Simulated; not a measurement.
An input:

Input:
```yaml
crystal:
  lattice:
    - [1.865, -7.36, 0.0]
    - [1.865, 7.36, 0.0]
    - [0.0, 0.0, 3.67]
  atoms:
    - { symbol: Si, position: [0.939, 0.061, 0.75] }
    - { symbol: Si, position: [0.061, 0.939, 0.25] }
    - { symbol: Si, position: [0.25, 0.75, 0.75] }
    - { symbol: Si, position: [0.75, 0.25, 0.25] }
    - { symbol: Zr, position: [0.604, 0.396, 0.75] }
    - { symbol: Zr, position: [0.396, 0.604, 0.25] }
kpoints:
  mp_grid: { grid: [7, 7, 7] }
basis: { xc_grid: 2 }
hamiltonian:
  xc: lda
  pseudopotentials: { kind: paw }
scf:
  occupations: { method: gaussian, width: 0.05 }
relax:
  f_tol: 0.02
  max_steps: 150
  cell: {}
output: { eigenvalues: true }
```

Q: How many symmetry operations and irreducible k-points will the run report?

A: 8 operations, 64 of 343 k-points.

Q: With a cutoff of 420 eV, how many plane waves at Γ?

A: 1963.

It took around 110 core-seconds (rough) on shared server cores.

Space group Cmcm. The cell was relaxed with LDA under the symmetry of its start. No spin polarisation was allowed.

Potentials: the later of the program's two PAW sets.

The program is a plane-wave DFT code.
